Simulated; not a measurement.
Cs$_{2}$CaP$_{2}$O$_{7}$:
```cif
data_Ca2Cs4O14P4
_chemical_formula_sum 'Cs4 Ca2 P4 O14'
_space_group_name_H-M_alt 'Cm'
_space_group_IT_number 8
_space_group_name_Hall 'C -2y'
_cell_length_a 10.32207
_cell_length_b 5.94201
_cell_length_c 7.40067
_cell_angle_alpha 90.000
_cell_angle_beta 118.431
_cell_angle_gamma 90.000
loop_
_atom_site_label
_atom_site_type_symbol
_atom_site_symmetry_multiplicity
_atom_site_Wyckoff_symbol
_atom_site_fract_x
_atom_site_fract_y
_atom_site_fract_z
_atom_site_occupancy
Cs1 Cs 2 a 0.21388 0.00000 0.66507 1
Cs2 Cs 2 a 0.28414 0.50000 0.34439 1
Ca1 Ca 2 a 0.49757 0.50000 0.00178 1
P1 P 2 a 0.07139 0.50000 0.74328 1
P2 P 2 a 0.41965 0.00000 0.25509 1
O1 O 4 b 0.02588 0.28616 0.81030 1
O2 O 4 b 0.48448 0.21476 0.21848 1
O3 O 2 a 0.23056 0.50000 0.78365 1
O4 O 2 a 0.25322 0.00000 0.15518 1
O5 O 2 a 0.46438 0.00000 0.49661 1
```
(The calculation used a cell of 12 atoms; values per cell refer to that cell.)

Relaxed at zero pressure with r²SCAN in a plane-wave PAW code.

Task: The volume is lowered by 6 % and shape and atoms relax at that volume. What pressure results, and how do the axes share the change?

Result: 4.0 GPa; a -1.7 %, b -1.6 %, c -2.0 %; the energy rises by 12 meV/atom.

Task: The gap sampled on the k-mesh is 5.82 eV before. And after?

Result: 6.12 eV.

Task: Give the new structure.

Result: 
Space group Cm (No. 8); a = 10.1437 Å, b = 5.8452 Å, c = 7.2491 Å, α = 90.00°, β = 119.19°, γ = 90.00°

```json
[
 {"atom": "Cs", "site": "2a", "symmetry": "m", "x": "0.2099", "y": "0.0000", "z": "0.6618"},
 {"atom": "Cs", "site": "2a", "symmetry": "m", "x": "0.2911", "y": "0.5000", "z": "0.3540"},
 {"atom": "Ca", "site": "2a", "symmetry": "m", "x": "0.4968", "y": "0.5000", "z": "0.0044"},
 {"atom": "P", "site": "2a", "symmetry": "m", "x": "0.0673", "y": "0.5000", "z": "0.7437"},
 {"atom": "P", "site": "2a", "symmetry": "m", "x": "0.4229", "y": "0.0000", "z": "0.2529"},
 {"atom": "O", "site": "4b", "symmetry": "1", "x": "0.0217", "y": "0.2837", "z": "0.8118"},
 {"atom": "O", "site": "4b", "symmetry": "1", "x": "0.4953", "y": "0.2177", "z": "0.2293"},
 {"atom": "O", "site": "2a", "symmetry": "m", "x": "0.2283", "y": "0.5000", "z": "0.7814"},
 {"atom": "O", "site": "2a", "symmetry": "m", "x": "0.2532", "y": "0.0000", "z": "0.1302"},
 {"atom": "O", "site": "2a", "symmetry": "m", "x": "0.4519", "y": "0.0000", "z": "0.4919"}
]
```

The phase is kept; no other phase was compared at this pressure.

The workflow started from a Materials Project entry (that database holds measured and hypothetical structures alike); the Crystallography Open Database copy checked does not list it. Its standing as an ambient phase is unchecked. Symmetry was held in the r²SCAN relaxation; its stability against distortions is not shown here. Spin–orbit coupling is left out wherever it is not named.

Potentials: the later of the program's two PAW sets.
